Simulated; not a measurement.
A starting guess for NiSb:

```
CELL_PARAMETERS angstrom
      3.93500     0.00000     0.00000
     -1.96750     3.40781     0.00000
      0.00000     0.00000     5.13600
ATOMIC_POSITIONS crystal
  Ni 0.00000 0.00000 0.00000
  Ni 0.00000 0.00000 0.50000
  Sb 0.33333 0.66667 0.25000
  Sb 0.66667 0.33333 0.75000
```
Starting moments (μB, in the order of the atoms Ni Ni Sb Sb): 2.0 2.0 0.0 0.0.

Problem. What pressure does r²SCAN (plane waves, PAW) find here?

Solution. -0.6 GPa.

Problem. Cell and atoms are relaxed under the start's symmetry. What changes?

Solution. The volume shrinks by 0.5 % and the energy changes by 0 meV/atom; space group P6_3/mmc. Structure at the end of this first relaxation, on a coarse k-mesh:
```
CELL_PARAMETERS angstrom
      3.92842     0.00000     0.00000
     -1.96421     3.40211     0.00000
      0.00000     0.00000     5.12960
ATOMIC_POSITIONS crystal
  Ni 0.00000 0.00000 0.00000
  Ni 0.00000 0.00000 0.50000
  Sb 0.33333 0.66667 0.25000
  Sb 0.66667 0.33333 0.75000
```

Symmetry was held in the r²SCAN relaxation. The workflow began spin-polarised and lost its moments. Spin–orbit coupling is left out wherever it is not named.

Potentials: the later of the program's two PAW sets.
